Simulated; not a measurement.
NiO: how the result moves with the method

System: NiO in a typed cell, space group R3m, 4 atoms, 9.06 Å³ an atom.

```xyz
4
Lattice="4.1700 2.0850 2.0850 2.0850 4.1700 2.0850 2.0850 2.0850 4.1700" Properties=species:S:1:pos:R:3 pbc="T T T"
Ni   -0.0110   -0.0110   -0.0110
Ni    4.1590    4.1590    4.1590
O     2.1254    2.1254    2.1254
O     6.2954    6.2954    6.2954
```

DFT with all electrons, LAPW (development build of 0.2); PBE, scalar-relativistic, point nuclei, basis target 0.25 meV an atom. Sampling: 4×4×4 Γ-centred k-points, fixed occupations. Collinear spin, started from 2, -2, 0, 0 μB on the atoms as listed. With so few k-points the values aren't converged over the zone. Open d or f shells end in the lowest state reached from this start, which needn't be the ground state. Atoms are numbered as listed.

Problem. What forces and stress does this run give? Where do the moments end?

Solution. 
| atom | Fx (eV/Å) | Fy (eV/Å) | Fz (eV/Å) |
| --- | --- | --- | --- |
| Ni1 | 0.230 | 0.230 | 0.230 |
| Ni2 | 0.230 | 0.230 | 0.230 |
| O3 | -0.230 | -0.230 | -0.230 |
| O4 | -0.230 | -0.230 | -0.230 |

Pressure 4.56 GPa; stress xx yy zz yz xz xy (GPa, compression positive): 4.56 4.56 4.56 -0.36 -0.36 -0.36.

Absolute spin moment 3.13 μB a cell, net 0.00; in the spheres Ni1 1.42, Ni2 -1.42.

Problem. The same cell and mesh with Dirac core shells (Ni 2p) and a basis target of 0.025 meV: how does the result move from the first run?

Solution. The pressure stays at 4.56 GPa, and the forces stay within 0.001 eV/Å. Absolute spin moment 3.13 μB a cell, net 0.00; in the spheres Ni1 1.42, Ni2 -1.42.

Run times: of two timed runs behind this (PBE single point; inputs of 4 atoms), the shorter took 57 s of wall time and the longer 1.7 min, on one thread (processor not recorded). Launch command: `dft run in.yaml --backend cpu --pin off --plain --threads 1 --events-out e.ndjson --runs-dir o`. The hosts were shared with other jobs, which can slow a run.
